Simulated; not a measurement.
# Data sheet: Na3SbSe4 (DFT)

Na3SbSe4:
```xyz
8
Lattice="-3.6354 3.6354 3.6354 3.6354 -3.6354 3.6354 3.6354 3.6354 -3.6354" Properties=species:S:1:pos:R:3 pbc="T T T"
Na     0.0000     3.6354     0.0000
Na     3.6354     0.0000     0.0000
Na     0.0000     0.0000     3.6354
Sb     0.0000     0.0000     0.0000
Se     1.4360     1.4360    -1.4360
Se     1.4360    -1.4360     1.4360
Se     2.1994     2.1994     2.1994
Se    -1.4360     1.4360     1.4360
```

Space group I-43m (No. 217); conventional cell a = b = c = 7.2708 Å, α = β = γ = 90.00°.

Method: the unnamed program at the LDA level (PAW). Structure relaxed to zero pressure with the same functional. Other levels are named where they apply.

**Cell and energy**

```json
{
 "volume_per_atom": "24.02 Å³",
 "density": "4.38 g/cm³",
 "Formation energy from the elements (no fitted shifts)": "-0.70 eV/atom"
}
```

**Electronic structure**

```json
{
  "band_gap": "0.76 eV (direct)",
  "valence_band_maximum": "at H",
  "conduction_band_minimum": "at H",
  "electron_effective_mass": "0.45 mₑ (isotropic)"
}
```

**Mechanics**

```json
{
  "Bulk modulus (Birch–Murnaghan fit)": "26.5 GPa",
  "Pressure derivative B′": "5.1",
  "Elastic constants (relaxed ions, GPa)": "C11 = 40.5, C12 = 19.1, C44 = 5.6",
  "mechanical_stability": "stable (all eigenvalues of C positive)",
  "hill_bulk_and_shear_moduli": "26.3 and 7.3 GPa",
  "Young's modulus": "20.0 GPa",
  "Poisson's ratio": "0.37",
  "debye_temperature_from_the_elastic_constants": "150 K",
  "Piezoelectric stress constants (proper, relaxed ions, C/m²)": "e14 = e25 = e36 = 0.65"
}
```

**Phonons**

```json
{
 "Highest zone-centre frequency (without LO–TO term)": "250 cm⁻¹",
 "zone_centre_stability": "no imaginary mode at Γ"
}
```

The workflow started from a Materials Project entry (that database holds measured and hypothetical structures alike); the Crystallography Open Database files this formula in space group No. 217, but the cells were not matched. Its standing as an ambient phase is unchecked. The cell was relaxed with LDA under the symmetry of its start. Signs of piezoelectric constants follow the polarity of the cell as given. The references are the lowest solids computed at this level, not always the standard phases. Scalar-relativistic: spin–orbit coupling is off unless named, which matters more the heavier the elements.

Potentials: the later of the program's two PAW sets.
